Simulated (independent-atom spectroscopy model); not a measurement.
Calculated for a thin film: kinematic factor at the mean atomic weight, Rutherford cross section in the laboratory frame with L'Ecuyer screening, area = atoms × cross section. Energy loss, isotope splitting and nuclear resonances are left out, resolution is ideal, and atoms about as light as the ion give no peak. Conditions: 1 MeV ⁴He ions, scattering angle 160°.

Q: Every element of the compound shows at least one peak. Which elements are present, and in what ratio?

```
energy (keV)  relative intensity
         221                0.66
         722               100.0
         807                70.8
```

In this model the signal per atom, relative to the largest, is 0.0188 for the peak at 221, 0.471 for the peak at 722, 1.00 for the peak at 807.

A: Ti₆Ge₂B. Assignments: 221 B, 722 Ti, 807 Ge. Intensity over signal per atom gives B 0.66/0.0188 ≈ 35, Ti 100.0/0.471 ≈ 210, Ge 70.8/1.00 ≈ 71, in the ratio 1 : 6 : 2.
